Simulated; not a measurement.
**How far is this HgF from the hull?**

Theory: DFT PBE, scalar-relativistic, plane waves, PAW. Settings: cutoff 420 eV, Γ-centred meshes spaced at most about 0.3 Å⁻¹, and about 0.25 Å⁻¹ or finer for metals (2π included), Gaussian smearing. No spin polarisation.

The zero of energy is the elements' standard structures at the same level (F₂ as a molecule); no fitted shifts are applied. The references include crystalline Hg.

All energies are static (0 K, no zero-point motion). No dispersion correction is applied, so the spacing and binding between layers, chains or molecules are poorly described (I4/mmm), and this can change margins and order among such cells. These runs have no spin–orbit coupling, which can matter for Hg.

The competitors are the elements and 3 reference phases of this chemical system (from databases or known types: Hg3F, HgF, HgF2), relaxed at the same level; other known phases may be missing.

The candidate was reached from: CuTe type (Pmmn).

Space group Pmmn:1 (No. 59). a = 3.540 Å, b = 4.054 Å, c = 4.691 Å, α = 90.00°, β = 90.00°, γ = 90.00°
| atom | site | symmetry | x | y | z |
| --- | --- | --- | --- | --- | --- |
| Hg | 2b | mm2 | 0.0000 | 0.5000 | 0.8313 |
| F | 2a | mm2 | 0.0000 | 0.0000 | 0.5589 |

Q: Where does it stand against these competitors?

A: Not the lowest form: another structure of the same formula lies lower. Its formation energy is -0.972 eV/atom. The lowest competing phase at this composition is this:

```tsv
phase	space group	source	share of atoms	ΔE_f (eV/atom)
HgF	I4/mmm (No. 139)	COD	1.0000	-1.206
```

The candidate lies 0.23 eV/atom above this phase. The candidate matches no cell in the subsets of the Crystallography Open Database and the Materials Project at hand. A phase this far over the hull is unlikely to be made.
